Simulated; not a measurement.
The relaxed structure here is a generated cell of HgTe: the first start was made by placing the elements on the sites of a structure type, and the end was not matched to a known phase here, so it may be hypothetical. Known forms of HgTe include space group No. 216.

A relaxed structure of HgTe. Calculation: r2SCAN (plane waves to 500 eV, PAW, scalar-relativistic).

```cif
data_Hg6Te6
_chemical_formula_sum 'Hg6 Te6'
_space_group_name_H-M_alt 'P 1'
_space_group_IT_number 1
_cell_length_a 4.27082
_cell_length_b 4.27082
_cell_length_c 21.67370
_cell_angle_alpha 90.000
_cell_angle_beta 90.000
_cell_angle_gamma 120.000
loop_
_space_group_symop_operation_xyz
  'x, y, z'
loop_
_atom_site_label
_atom_site_type_symbol
_atom_site_fract_x
_atom_site_fract_y
_atom_site_fract_z
_atom_site_occupancy
Hg1 Hg 0.00000 0.00000 0.25000 1
Hg2 Hg 0.00000 0.00000 0.75000 1
Hg3 Hg 0.33333 0.66667 0.58203 1
Hg4 Hg 0.66667 0.33333 0.08203 1
Hg5 Hg 0.66667 0.33333 0.41797 1
Hg6 Hg 0.33333 0.66667 0.91797 1
Te1 Te 0.00000 0.00000 0.00000 1
Te2 Te 0.00000 0.00000 0.50000 1
Te3 Te 0.33333 0.66667 0.16224 1
Te4 Te 0.66667 0.33333 0.66224 1
Te5 Te 0.66667 0.33333 0.83776 1
Te6 Te 0.33333 0.66667 0.33776 1
```

### Question
Determine the symmetry and give the standard cell with its independent sites.

### Answer
Space group P6₃/mmc (No. 194); a = 4.271 Å, b = 4.271 Å, c = 21.674 Å, α = 90.00°, β = 90.00°, γ = 120.00°

```csv
atom,site,symmetry,x,y,z
Hg,2b,-6m2,0.0000,0.0000,0.2500
Hg,4f,3m.,0.6667,0.3333,0.0820
Te,2a,-3m.,0.0000,0.0000,0.0000
Te,4f,3m.,0.3333,0.6667,0.1622
```

This is the AFLOW prototype AB_hP12_194_af_bf (as in MoC).

### Question
Give the shortest distances between elements (the closest pairs, up to four, under 3.6 Å).

### Answer
Hg–Te 3.02 Å.

```json
{
 "volume_per_atom": "28.53 Å³",
 "band_gap": "no gap (metallic)",
 "Density of states at the Fermi level": "about 0.48 states/eV/atom (0.05 eV Fermi–Dirac broadening, 10×10×2 k-mesh)"
}
```

No spin polarisation in the result.

The run could not lose the symmetry of its start, so the end can be a saddle point.
